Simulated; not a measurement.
TePb:
```
CELL_PARAMETERS angstrom
      0.00000     3.19040     3.19040
      3.19040     0.00000     3.19040
      3.19040     3.19040     0.00000
ATOMIC_POSITIONS crystal
  Te 0.00000 0.00000 0.00000
  Pb 0.50000 0.50000 0.50000
```

Relaxed with LDA. Special points in fractions of this cell's reciprocal vectors: Γ (0.000, 0.000, 0.000); X (0.500, 0.000, 0.500); U (0.625, 0.250, 0.625); K (0.375, 0.375, 0.750); L (0.500, 0.500, 0.500); W (0.500, 0.250, 0.750).

Q: List the band energies nearest the valence-band maximum at these points for plane-wave PAW LDA.

A: In eV from the valence-band maximum; about four levels below and three above (degenerate sets whole), none deeper than 8.9 eV; points with the same levels are listed once.

| k | below | above |
|---|---|---|
| Γ | -5.64 -1.47 -1.47 -1.47 | 4.05 4.05 4.05 |
| X | -7.46 -4.79 -3.00 -3.00 | 3.14 5.54 5.54 |
| U | -8.20 -4.39 -2.48 -2.23 | 3.56 3.80 5.07 |
| L | -8.87 -0.96 -0.96 0.00 | 0.58 1.14 1.14 |
| W | -8.22 -4.04 -4.04 -0.39 | 1.57 5.20 5.20 |

Space group Fm-3m (rock salt). The LDA relaxation kept the symmetry of its start. Scalar-relativistic: spin–orbit coupling is off unless named, which matters more the heavier the elements.

Potentials: the earlier of the program's two PAW sets. The files were generated under PBE; for other functionals the program regenerates the frozen cores, and for LDA and PBEsol the local potential too.
